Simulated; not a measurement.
Total density of states per atom from PBEsol (plane waves, PAW), in 0.25 eV bins, energy from the Fermi level:

(E (eV), states/eV/atom): (-7.85, 0.05); (-7.60, 0.02); (-7.35, 0.01); (-7.10, 0.00); (-6.85, 0.06); (-6.60, 0.18); (-6.35, 0.32); (-6.10, 0.52); (-5.85, 0.54); (-5.60, 0.56); (-5.35, 0.91); (-5.10, 1.71); (-4.85, 0.63); (-4.60, 0.98); (-4.35, 2.00); (-4.10, 1.83); (-3.85, 2.07); (-3.60, 2.44); (-3.35, 2.21); (-3.10, 3.11); (-2.85, 1.32); (-2.60, 0.98); (-2.35, 0.98); (-2.10, 1.25); (-1.85, 0.65); (-1.60, 0.11); (-1.35, 0.07); (-1.10, 0.07); (-0.85, 0.09); (-0.60, 0.31); (-0.35, 1.05); (-0.10, 1.26); (0.15, 2.74); (0.40, 3.45); (0.65, 4.91); (0.90, 0.97); (1.15, 0.56)

Task: Which compound is it?
A. SrCeN2, R-3m (N on 6c, Ce on 3b, Sr on 3a)
B. BP, zinc blende
C. CoPdO2, R-3m (Pd on 3a, Co on 3b, O on 6c)
D. CeBPd3, cubic perovskite

Result: D, CeBPd3, cubic perovskite. Within 0.5 eV of the Fermi level: Ce 4f 67 %, Pd 4d 12 %, B 2p 10 %, Ce 5d 6 %. Projections are on Löwdin-orthogonalised atomic valence shells; empty p or d shells of many metals are not among them.

Space group Pm-3m (cubic perovskite). The workflow started from an entry of the Crystallography Open Database (COD). Its standing as an ambient phase is unchecked. Symmetry was held in the PBEsol relaxation; whether a distortion lowers the energy is not shown. Spin order of the final state: ferromagnetic, the only order run, not a proven ground state. Caveat: open 4f shells can settle in a state that is not the lowest. No Hubbard U is applied. Spin–orbit coupling is left out wherever it is not named.

Potentials: the later of the program's two PAW sets.
